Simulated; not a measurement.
Al2HgSe4 in space group I-4 (No. 82; Al on 2d, Al on 2b, Hg on 2a, Se on 8g), PBEsol in a plane-wave PAW code. The conduction-band minimum lies at Γ, with 1 equivalent valley. Second derivatives d²E/dk² of the lowest band at one valley (eV·Å²), along Cartesian directions:

| direction | d²E/dk² |
|---|---|
| [100] | 57.75 |
| [010] | 57.75 |
| [001] | 29.32 |
| [110] | 57.71 |
| [101] | 43.52 |
| [011] | 43.52 |

Problem. Find the principal effective masses, the density-of-states mass and the conductivity mass.

Solution. Off-diagonal terms follow from H_xy = H[110] − (H_xx + H_yy)/2, and m*/mₑ = 7.620 eV·Å² over each eigenvalue: 0.13, 0.13, 0.26. One valley's DOS mass (m₁m₂m₃)^(1/3) = 0.17, conductivity mass 3/(Σ 1/mᵢ) = 0.16 mₑ.

Problem. What effective density of states Nc follows at 300 K for parabolic valleys?

Solution. Nc = 2.509e19 × 1 × (0.17)^(3/2) ≈ 1.8e18 cm⁻³.

The workflow started from a Materials Project entry (that database holds measured and hypothetical structures alike); the Crystallography Open Database files this formula in space group No. 82, but the cells were not matched. Whether it is the stable phase at ambient conditions was not checked. The cell was relaxed with PBEsol under the symmetry of its start; whether a distortion lowers the energy is not shown. Spin–orbit coupling is left out wherever it is not named.

Potentials: the later of the program's two PAW sets.

Edges and masses are those of Kohn–Sham bands, whose gap is no quasiparticle gap.
